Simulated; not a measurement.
AlP:
```xyz
2
Lattice="0.0000 2.7169 2.7169 2.7169 0.0000 2.7169 2.7169 2.7169 0.0000" Properties=species:S:1:pos:R:3 pbc="T T T"
Al     0.0000     0.0000     0.0000
P      1.3585     1.3585     1.3585
```

Cartesian axes are those of the cell as given.

Task: Give the high-frequency dielectric tensor and the Born effective charge tensors of the independent atoms from DFPT, plane-wave PAW LDA.

Result: 
ε∞:
```
8.33  0.00  0.00
0.00  8.33  0.00
0.00  0.00  8.33
```
Z* of atom 1 (Al), rows: field, columns: displacement, in e:
```
2.22  0.00  0.00
0.00  2.22  0.00
0.00  0.00  2.22
```
Z* of atom 2 (P), rows: field, columns: displacement, in e:
```
-2.22   0.00   0.00
 0.00  -2.22   0.00
 0.00   0.00  -2.22
```

Space group F-43m (zinc blende). The LDA relaxation kept the symmetry of its start.

Potentials: the earlier of the program's two PAW sets. The files were generated under PBE; for other functionals the program regenerates the frozen cores, and for LDA and PBEsol the local potential too.
